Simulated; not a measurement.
Starting cell, YN (rock salt):

```
YN
1.0
    0.00000     4.90584     4.90584
    2.45292     2.45292     4.90584
    2.45292     2.45292     0.00000
Y N
2 2
Direct
  0.00000   0.50000   0.50000
  0.50000   0.50000   0.50000
  0.00000   0.00000   0.00000
  0.50000   0.00000   0.00000
```

The atoms are displaced by Q × the pattern below (from a DFPT mode at X = (0.5, 0.5, 0.0), largest move 1; Q in Å), at fixed cell. (q is in reciprocal vectors of the primitive cell; the cell shown is doubled to hold the pattern.)

```csv
atom,x,y,z
Y1,0.000,0.000,0.096
Y2,0.000,0.000,-0.096
N3,0.000,0.000,1.000
N4,0.000,0.000,-1.000
```

These are PBE (plane waves to 420 eV, PAW, scalar-relativistic) values and carry that method's errors. k mesh 12×12×12 (Γ-centred), Fermi-Dirac smearing 0.05 eV. Energies are smeared free energies. The relaxation of YN began in Pnma and ended in this group. YN is run without spin polarisation. YN was relaxed with its symmetry unable to fall. The zero of ΔE is the undisplaced structure.

### Question
Give the computed ΔE (meV/cell) and −dE/dQ from forces (eV/Å) at Q (Å) = -0.180, -0.150, -0.060, 0.030, 0.060, 0.090, 0.120, 0.150.

### Answer
```json
[
 {"Q (Å)": "-0.180", "ΔE (meV/cell)": "342", "−dE/dQ from forces (eV/Å)": "3.848"},
 {"Q (Å)": "-0.150", "ΔE (meV/cell)": "237", "−dE/dQ from forces (eV/Å)": "3.182"},
 {"Q (Å)": "-0.060", "ΔE (meV/cell)": "38", "−dE/dQ from forces (eV/Å)": "1.254"},
 {"Q (Å)": "0.030", "ΔE (meV/cell)": "9", "−dE/dQ from forces (eV/Å)": "-0.625"},
 {"Q (Å)": "0.060", "ΔE (meV/cell)": "38", "−dE/dQ from forces (eV/Å)": "-1.254"},
 {"Q (Å)": "0.090", "ΔE (meV/cell)": "85", "−dE/dQ from forces (eV/Å)": "-1.887"},
 {"Q (Å)": "0.120", "ΔE (meV/cell)": "151", "−dE/dQ from forces (eV/Å)": "-2.529"},
 {"Q (Å)": "0.150", "ΔE (meV/cell)": "237", "−dE/dQ from forces (eV/Å)": "-3.182"}
]
```

(A displaced cell: forces are minus the slopes of the energy, force constants its curvatures, and phonons follow from these.)
